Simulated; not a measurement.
Given:

AlC$_{2}$N:
```xyz
4
Lattice="1.4688 0.8480 4.7824 -1.4688 0.8480 4.7824 0.0000 -1.6960 4.7824" Properties=species:S:1:pos:R:3 pbc="T T T"
Al     0.0000     0.0000     0.0231
N      0.0000     0.0000    12.4655
C      0.0000     0.0000     6.9873
C      0.0000     0.0000     5.6312
```

This is the PBEsol-relaxed structure.

Q: All from PBEsol in a plane-wave PAW code, unless another level is named. Estimate the bulk modulus (Birch–Murnaghan fit).

A: 168 GPa.

Q: And the highest zone-centre frequency?

A: 1417 cm⁻¹.

Space group R3m. The start of the workflow was typed in or built on a structure type; neither database checked (COD, Materials Project) lists it. Whether it is the stable phase at ambient conditions was not checked. Symmetry was held in the PBEsol relaxation. At this level the phase is dynamically unstable (imaginary phonons). Its formation energy is positive at this level, so the cell may be metastable or incomplete. As this level gives no gap, phonon frequencies hold no LO–TO term and depend on the k-mesh and smearing (Fermi–Dirac, 0.1 eV here).

Potentials: the earlier of the program's two PAW sets. The files were generated under PBE; for other functionals the program regenerates the frozen cores, and for LDA and PBEsol the local potential too.
